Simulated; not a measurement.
Rh2Si (space group Pnma)

```xyz
12
Lattice="5.3637 0.0000 0.0000 0.0000 3.9217 0.0000 0.0000 0.0000 7.3907" Properties=species:S:1:pos:R:3 pbc="T T T"
Si     1.5163     0.9804     6.6156
Si     3.8474     2.9413     0.7752
Si     1.1656     2.9413     2.9202
Si     4.1981     0.9804     4.4705
Rh     2.8232     2.9413     5.9100
Rh     2.5405     0.9804     1.4807
Rh     5.2223     0.9804     2.2146
Rh     0.1413     2.9413     5.1761
Rh     4.4972     0.9804     6.8745
Rh     0.8664     2.9413     0.5162
Rh     3.5482     2.9413     3.1791
Rh     1.8154     0.9804     4.2116
```

The slice is a (001) plane (indices of the conventional cell) through the point (0.338, 0.250, 0.570) (fractional), spanned by u = [010] and v = [100] in vectors of this cell: u (3.92 Å) and v (5.36 Å, at 90° to u). It covers one period; positions are fractions (u, v).

The numbers are results of PBEsol (plane waves to 420 eV, PAW, scalar-relativistic), not measurements. k mesh 7×10×5. Inside the PAW spheres the values are not all-electron values, and peaks at nuclei hang on which shells count as valence. At this level Rh2Si is a metal. Rh2Si is run without spin polarisation. Rh2Si was relaxed with its symmetry unable to fall. This structure of Rh2Si comes from the Materials Project and wasn't matched to a measured cell, so whether it has been observed is unchecked.

### Question
Sketch the valence electron density on this plane as a map.

### Answer
```
|@@@@@@%%**++--::................::--++**%%@@@@|
|@@@@%%##**==--::::............::::--==**##%%@@|
|%%%%##**++--::::::::........::::::----++**##%%|
|##****++==--::::::::::::::::::::::::--==++****|
|++++==----::::::::::::::::::::::::::::----==++|
|------::::::::::::::::----::::::::::::::::----|
|::::::........::::::--------::::::........::::|
|..............::::------------::::............|
|..............::::----====----::::............|
|..............::::----====----::::............|
|..............::::------------::::............|
|..............::::::--------::::::............|
|::::::::::::::::::::::----::::::::::::::::::::|
|::::::::::::::::::::::::::::::::::::::::::::::|
|....::::::::::::::::::::::::::::::::::::::::..|
|......::::::::::::::::::::::::::::::::::::....|
|    ..::::::::::::::::::::::::::::::::::::..  |
|    ..::::::::::::::::::::::::::::::::::::..  |
|    ..::::::::::::::::::::::::::::::::::::..  |
|....::::::::::::::::--------::::::::::::::::..|
|::::::::::::::::::::--------::::::::::::::::::|
|::::::::::::::::::::--------::::::::::::::::::|
|--::::::::::::::::::--------::::::::::::::::::|
|----::::::::::::::::::::::::::::::::::::::::--|
|------::::::......::::::::::::......::::::----|
|==------::::..........::::..........::::----==|
|++++==----::::....................::::----==++|
|####**++==--::....................::--==++**##|
|%%%%##**++--::....................::--++**##%%|
|@@@@%%##**==--::................::--==**##%%@@|
|@@@@@@%%**++--::................::--++**%%@@@@|
|@@@@@@%%##++--::................::--++##%%@@@@|
```
Scale: ten equal steps from -0.97 (start of ' ') to 1.18 (end of '@'), in the order ' .:-=+*#%@'. Values: log₁₀ of the valence density in e/Å³. The map has 23 points along u (two characters each, u = 0 at the left) and 32 along v (v = 0 in the bottom row). The scale is logarithmic, as a density can span decades between atoms and voids.
